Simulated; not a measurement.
## Polymorphs of Ti2Hg

Theory: DFT PBE, scalar-relativistic, plane waves, PAW. All cells share a 420 eV cutoff and Γ-centred k meshes spaced at most about 0.3 Å⁻¹ (about 0.25 or finer for metals, 2π included). Spin is collinear in cells that carry moments; the others ran without spin or lost their moments.

Energies over the elements count from the elements' standard structures at the same level, with no fitted energy shifts. The references include crystalline Hg.

Temperature and zero-point effects are left out. The comparison covers the computed candidates alone. Spin–orbit coupling, which can matter for Hg, is left out. The magnetic state reached may not be the lowest.

Invented guesses were relaxed alike, and ends that match in structure, energy and magnetic state were merged. ΔE counts from the first row. Coordination counts all near atoms (those within 1.25 times the shortest distance at each site; a plus sign parts nearer from farther groups; a slash parts the counts of unlike sites). The ends were matched against large subsets of the Crystallography Open Database and the Materials Project, so a missing match doesn't prove that a structure is unreported.

| # | reached from | type and space group | atoms | Å³/atom | coordination | ΔE (meV/atom) | gap on mesh (eV) | moments | in databases |
| --- | --- | --- | --- | --- | --- | --- | --- | --- | --- |
| 1 | cubic Laves (C15) type (Fd-3m) | cubic Laves (C15), Fd-3m (No. 227) | 6 | 18.2 | Ti 6+6, Hg 16 | 0 | 0.00 | none | no match |
| 2 | FeSi2 type (P4/mmm) | P4/mmm (No. 123) | 3 | 19.6 | Ti 1+8, Hg 12 | 131 | 0.00 | parallel, 0.9 μB | no match |
| 3 | Si2Ir type (Fm-3m) | fluorite, Fm-3m (No. 225) | 3 | 21.9 | Ti 4+6, Hg 8 | 264 | 0.00 | parallel, 0.8 μB | no match |
| 4 | Cu2Se type (F-43m) | F-43m (No. 216) | 3 | 21.9 | Ti 8/4+6, Hg 4+6 | 393 | 0.00 | parallel, 1.2 μB | no match |
| 5 | random cell | P-6m2 (No. 187) | 3 | 26.9 | Ti 2/2+3, Hg 3 | 1012 | 0.00 | none | no match |
| 6 | random cell | F-43m (No. 216) | 6 | 38.7 | Ti 4, Hg 4/16 | 1266 | 0.00 | parallel, 0.9 μB | no match |

The lowest: Space group Fd-3m (No. 227), cubic, a = 7.591 Å. Ti has 6 Ti at 2.68 Å and 6 Hg at 3.15 Å; Hg is surrounded by 12 Ti at 3.15 Å and 4 Hg at 3.29 Å. Its energy over the elements is +0.20 eV/atom. It can't be a ground state, since the elements alone are lower. An observed structure of this formula, if there is one, may be missing.

Space group Fd-3m:1 (No. 227). a = 7.591 Å, b = 7.591 Å, c = 7.591 Å, α = 90.00°, β = 90.00°, γ = 90.00°
| atom | site | symmetry | x | y | z |
| --- | --- | --- | --- | --- | --- |
| Ti | 16d | .-3m | 0.1250 | 0.6250 | 0.1250 |
| Hg | 8a | -43m | 0.5000 | 0.0000 | 0.5000 |

The second: Space group P4/mmm (No. 123), tetragonal, a = 2.922 Å, c = 6.894 Å. Ti has 1 Ti at 2.61 Å, 4 Ti at 2.92 Å and 4 Hg at 2.98 Å; around Hg lie 4 Hg at 2.92 Å and 8 Ti at 2.98 Å. Counting all near atoms, the first has Ti 6+6, Hg 16 and the second has Ti 1+8, Hg 12. Cells relaxed within their symmetry can be saddle points. Some candidate types were left out of the draw beforehand, so a known form may be missing.
